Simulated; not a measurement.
Relaxed IrO₂ (rutile):

```yaml
crystal:
  lattice:
    - [4.52926, 0.00000, 0.00000]
    - [0.00000, 4.52926, 0.00000]
    - [0.00000, 0.00000, 3.17980]
  atoms:
    - { symbol: Ir, position: [0.00000, 0.00000, 0.00000] }
    - { symbol: Ir, position: [0.50000, 0.50000, 0.50000] }
    - { symbol: O, position: [0.30843, 0.30843, 0.00000] }
    - { symbol: O, position: [0.80843, 0.19157, 0.50000] }
    - { symbol: O, position: [0.19157, 0.80843, 0.50000] }
    - { symbol: O, position: [0.69157, 0.69157, 0.00000] }
```

Two-dimensional scan of atom 1 (Ir, nearest neighbour O at 1.976 Å; its periodic images, 3.2 Å or more away, move with it): u runs along (1.000, 0.000, 0.000), v along (0.000, 1.000, 0.000) (Cartesian). Cell and other atoms are fixed.

These are PBE (plane waves to 420 eV, PAW, scalar-relativistic) values and carry that method's errors. k mesh 8×8×12 (Γ-centred), Fermi-Dirac smearing 0.05 eV. Points where atoms come too close for the PAW data are left out (x in tables, blank in figures). With partly filled bands, energies and forces of such displacements shift with the k mesh and the smearing. Fu and Fv are the components of the force on the atom. IrO2 is run without spin polarisation and with no Hubbard U. IrO2 was relaxed with its symmetry unable to fall. Spin-orbit coupling is left out, though Ir is heavy. The last digit holds for this mesh only.

Changes of Fu (eV/Å) from the point u = 0.000 Å, v = 0.000 Å when one coordinate moves alone (two changes are said to add if the coupling is within 5 % of the smaller one, nearly so within 20 %):

| point | change |
|---|---|
| u = 0.000 Å, v = -0.300 Å | 0.055 |
| u = 0.000 Å, v = -0.200 Å | -0.310 |
| u = 0.000 Å, v = -0.100 Å | -0.252 |
| u = -0.300 Å, v = 0.000 Å | 9.829 |
| u = -0.200 Å, v = 0.000 Å | 6.771 |
| u = -0.100 Å, v = 0.000 Å | 3.451 |
| u = 0.100 Å, v = 0.000 Å | -3.451 |
| u = 0.200 Å, v = 0.000 Å | -6.771 |
| u = 0.300 Å, v = 0.000 Å | -9.829 |
| u = 0.000 Å, v = 0.100 Å | 0.252 |
| u = 0.000 Å, v = 0.200 Å | 0.310 |
| u = 0.000 Å, v = 0.300 Å | -0.055 |

Q: Do the two effects add at u = 0.200 Å, v = -0.200 Å? Give the computed change.

A: The sum of the single changes is -6.771 + (-0.310) = -7.081; the calculation gives -7.209, so the coupling contributes -0.128 (over 20 % of the smaller single change, not additive).

Q: What is the change at u = -0.300 Å, v = 0.100 Å, where both move, and how far is it from the sum?

A: The sum of the single changes is 9.829 + (0.252) = 10.081; the calculation gives 9.466, so the coupling contributes -0.615 (over 20 % of the smaller single change, not additive).

Q: Do the two effects add at u = -0.300 Å, v = 0.200 Å? Give the computed change.

A: The sum of the single changes is 9.829 + (0.310) = 10.139; the calculation gives 9.227, so the coupling contributes -0.912 (over 20 % of the smaller single change, not additive).

(A displaced cell: forces are minus the slopes of the energy, force constants its curvatures, and phonons follow from these.)
